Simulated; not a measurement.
TiPbO3:
```yaml
crystal:
  lattice:
    - [3.85512, 0.00000, 0.00000]
    - [0.00000, 3.85512, 0.00000]
    - [0.00000, 0.00000, 4.05384]
  atoms:
    - { symbol: Ti, position: [0.50000, 0.50000, 0.57244] }
    - { symbol: Pb, position: [0.00000, 0.00000, 0.10628] }
    - { symbol: O, position: [0.00000, 0.50000, 0.50015] }
    - { symbol: O, position: [0.50000, 0.00000, 0.50015] }
    - { symbol: O, position: [0.50000, 0.50000, 0.01119] }
```

x, y and z are the axes in which the lattice vectors are written.

### Question
Give the proper piezoelectric stress tensor with relaxed ions from DFT-LDA with PAW potentials.

### Answer
In C/m², rows x, y, z, Voigt columns; mesh uncertainty up to 0.04.
```
0.00  0.00  0.00  0.00  6.42  0.00
0.00  0.00  0.00  6.42  0.00  0.00
1.87  1.87  5.17  0.00  0.00  0.00
```

The elastic tensor of the same run (GPa):

|  | 1 | 2 | 3 | 4 | 5 | 6 |
|---|---|---|---|---|---|---|
| 1 | 287 | 117 | 90.5 | 0.0 | 0.0 | 0.0 |
| 2 | 117 | 287 | 90.5 | 0.0 | 0.0 | 0.0 |
| 3 | 90.5 | 90.5 | 92.3 | 0.0 | 0.0 | 0.0 |
| 4 | 0.0 | 0.0 | 0.0 | 62.5 | 0.0 | 0.0 |
| 5 | 0.0 | 0.0 | 0.0 | 0.0 | 62.5 | 0.0 |
| 6 | 0.0 | 0.0 | 0.0 | 0.0 | 0.0 | 105 |

### Question
Convert to strain constants d = e·S.

### Answer
In pC/N:
```
  0.0    0.0    0.0    0.0  102.7    0.0
  0.0    0.0    0.0  102.7    0.0    0.0
-14.1  -14.1   83.7    0.0    0.0    0.0
```

Space group P4mm. Symmetry was held in the LDA relaxation. The run is not spin-polarised. Signs of piezoelectric constants follow the polarity of the cell as given. Scalar-relativistic: spin–orbit coupling is off unless named, which matters more the heavier the elements.

Potentials: the earlier of the program's two PAW sets. The files were generated under PBE; for other functionals the program regenerates the frozen cores, and for LDA and PBEsol the local potential too.
